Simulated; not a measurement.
Input:

Input:
```yaml
crystal:
  lattice:
    - [0.0, 2.0619708665, 2.0619708665]
    - [2.0619708665, 0.0, 2.0619708665]
    - [2.0619708665, 2.0619708665, 0.0]
  atoms:
    - { symbol: Au, position: [0.0, 0.0, 0.0] }
kpoints:
  mp_grid: { grid: [17, 17, 17] }
  band_path:
    path:
      - [[0.0, 0.0, 0.0], [0.5, 0.0, 0.5], [0.625, 0.25, 0.625]]  # Γ-X-U
      - [[0.375, 0.375, 0.75], [0.0, 0.0, 0.0], [0.5, 0.5, 0.5], [0.5, 0.25, 0.75], [0.5, 0.0, 0.5]]  # K-Γ-L-W-X
    npoints: 18
hamiltonian:
  xc: r2scan
  pseudopotentials: { kind: paw }
scf:
  n_extra_bands: 8
  convergence: { dr2_threshold: 0.0000000001 }
  occupations: { method: gaussian, width: 0.1 }
checkpoint: { write: metal.run }
output:
  forces: true
  stress: true
  eigenvalues: true
  cutoff_correction: 700 eV
  dos:
    e_range: [-15.0, 12.0]
    de: 0.05
    nscf_kmesh: { grid: [26, 26, 26] }
    projected: { site_lists: { cell: [Au] } }
```

Output (shortened):

```
Pseudopotential: Au, paw, valence charge 19
Functional definition: r2SCAN
Crystal: 1 atoms, lattice volume = 17.534 Å³
Basis set: ecut = 500 eV, 459 PW (Γ), exchange–correlation on 96×96×96 points (64 copies of the dense FFT grid, shifted against one another)
Bands: 18, of which v1, the nominal top of the filled ones, is band 10 counted from 1 (9 counted from 0)
Symmetry: 48 space group operations
Space group: Fm-3m (ITA 225), of the structure as read, at distance tolerance 2.6e-5 Å
k-points: 165 of 4913
SCF iter   1: F=—  HF=-13163.515056 eV  |F-HF|=—  |Δ(HF+E_count)|=         —  Δρ=1.47e-2  dr2=3.89e-2  dr2_τ=2.98e-3  ethr=1.77e-3  ⟨swp⟩=5.2  Hψ=14502  notcnv=0  defer=134
preconditioner: auto → none
SCF iter   2: F=—  HF=-13163.506678 eV  |F-HF|=—  |Δ(HF+E_count)|=   8.38e-3  Δρ=5.83e-3  dr2=5.64e-3  dr2_τ=1.06e-3  ethr=2.05e-4  ⟨swp⟩=1.1  Hψ=4314  notcnv=0  defer=317
SCF iter   3: F=—  HF=-13163.507109 eV  |F-HF|=—  |Δ(HF+E_count)|=   4.31e-4  Δρ=1.47e-3  dr2=2.80e-4  dr2_τ=1.75e-5  ethr=2.97e-5  ⟨swp⟩=2.2  Hψ=3061  notcnv=0  defer=317
SCF iter   4: F=—  HF=-13163.507247 eV  |F-HF|=—  |Δ(HF+E_count)|=   1.37e-4  Δρ=4.49e-4  dr2=3.39e-5  dr2_τ=2.17e-6  ethr=1.48e-6  ⟨swp⟩=2.0  Hψ=3940  notcnv=0  defer=317
SCF iter   5: F=—  HF=-13163.507235 eV  |F-HF|=—  |Δ(HF+E_count)|=   1.12e-5  Δρ=4.73e-5  dr2=3.43e-7  dr2_τ=1.03e-8  ethr=1.78e-7  ⟨swp⟩=2.4  Hψ=3258  notcnv=0  defer=317
SCF iter   6: F=—  HF=-13163.507240 eV  |F-HF|=—  |Δ(HF+E_count)|=   4.73e-6  Δρ=8.53e-6  dr2=1.15e-8  dr2_τ=3.04e-10  ethr=1.80e-9  ⟨swp⟩=2.2  Hψ=3557  notcnv=0  defer=317
SCF iter   7: F=-13163.507240 eV  HF=-13163.507240 eV  |F-HF|=3.64e-12  |Δ(HF+E_count)|=   1.30e-9  Δρ=5.04e-7  dr2=3.44e-11  dr2_τ=3.65e-12  ethr=1.00e-12  ⟨swp⟩=8.4  Hψ=14994  notcnv=0
SCF 1 converged in 7 iterations: F = -13163.507240 eV  dr2 = 3.44e-11
NSCF: frozen V_eff on 110 k-points
NSCF: frozen V_eff on 511 k-points
SCF converged after 7 iterations
Free energy (F): -13163.507240 eV
Harris-Foulkes:  -13163.507240 eV  (|F-HF|=3.64e-12)
Internal energy: -13163.505241 eV  (E = F + TS)
E sigma→0 (E₀):  -13163.506241 eV
Entropy (-TS):   -0.001999 eV (-1.999 meV/atom)
Estimated correction to a cutoff of 700 eV: -0.001543 eV
Fermi energy:    19.857990 eV
--- Per-component energies (eV) ---
  E_band       = -238.590078
  E_kinetic    = 605.244652
  E_local      = -1752.553147  (includes V_loc(G=0)·N_el)
  E_nonlocal   = 75.981079
  E_hartree    = 746.869724
  E_xc         = -217.950162
  E_vxc        = -306.530866  (∫ρ·V_xc dr)
  E_paw        = -9731.288340  (= ΣΔE_a)
  E_vpaw       = -375.389107  (= ΣTr[D̂ρ^β])
  E_aug_tail   = 0.000760  (compensation charges beyond the density's cutoff)
  E_vtau       = 20.916838  (kinetic-family band-sum trace: ∫τ·v_τ [+ j·A + Jᵃ·Aᵃ] dr)
  E_ewald      = -2889.633483
  E_core_change = -0.176324  (= ΣΔE_core)
  E_smearing   = -0.001999  (= −TS)
  E_closure    =  0.000000  (closes the sum)
  Σ components = -13163.507240   (vs F -13163.507240, Δ=0.00e0)
  [band-id]    e_kinetic+e_local+e_nonlocal+2·e_hartree+e_vxc+e_vpaw+e_augmentation_tail+e_vtau = -238.590344   (vs E_band -238.590078, Δ=-2.66e-4)
--- Forces (eV/Å), atoms counted from 1 ---
  atom   1  Au     0.00000000     0.00000000     0.00000000
  max |Σ_I F_I| component: 0.0 eV/Å
--- Stress (GPa, compression-positive) ---
        0.000225       0.000000       0.000000
        0.000000       0.000225       0.000000
        0.000000       0.000000       0.000225
  P = ⅓ Tr σ = 0.0002 GPa (0.002 kbar)
--- Band table (eV; the first three rows and the last of 165) ---
  k-point 0: bands = ["-87.8285", "-38.6004", "-38.6004", "-38.6004", "9.9367", "14.9062", "14.9062", "14.9062", "16.3635", "16.3635", "34.8915", "38.8378", "38.8378", "38.8378", "44.0778", "48.1020", "48.1020", "48.1020"]
  k-point 1: bands = ["-87.8281", "-38.6076", "-38.6015", "-38.6015", "10.0594", "14.8688", "14.9476", "14.9476", "16.3456", "16.3456", "35.0270", "38.0534", "38.9750", "38.9750", "44.6853", "46.7922", "47.4280", "47.4280"]
  k-point 2: bands = ["-87.8270", "-38.6280", "-38.6046", "-38.6046", "10.4157", "14.7776", "15.0530", "15.0530", "16.3123", "16.3123", "35.2767", "36.4739", "39.3566", "39.3566", "43.9347", "46.0499", "46.0499", "47.3479"]
  k-point 164: bands = ["-87.8136", "-38.7473", "-38.7346", "-38.6807", "13.7248", "14.3123", "14.6428", "16.2744", "17.8405", "24.1369", "26.1054", "26.6846", "29.6649", "42.5674", "42.7379", "45.0876", "47.9706", "51.9742"]
```

Cost: about 20 core-seconds (a rough figure) on shared cores.

The cell was relaxed with r²SCAN under the symmetry of its start. Spin–orbit coupling is left out wherever it is not named.

Potentials: the later of the program's two PAW sets.

The program is a plane-wave DFT code.
